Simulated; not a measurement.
CdO:
```
CELL_PARAMETERS angstrom
      0.00000     2.35402     2.35402
      2.35402     0.00000     2.35402
      2.35402     2.35402     0.00000
ATOMIC_POSITIONS crystal
  Cd 0.00000 0.00000 0.00000
  O  0.50000 0.50000 0.50000
```

Relaxed with r²SCAN.

Question: Give the Bader charges and basin volumes of the independent atoms, plane-wave PAW r²SCAN.

Answer: 

```csv
atom,Bader charge (e),Bader volume (Å³)
Cd1,+1.25,13.9
O2,-1.25,12.2
```

Space group Fm-3m (rock salt). The cell was relaxed with r²SCAN under the symmetry of its start.

Potentials: the earlier of the program's two PAW sets. The files were generated under PBE; for other functionals the program regenerates the frozen cores, and for LDA and PBEsol the local potential too.
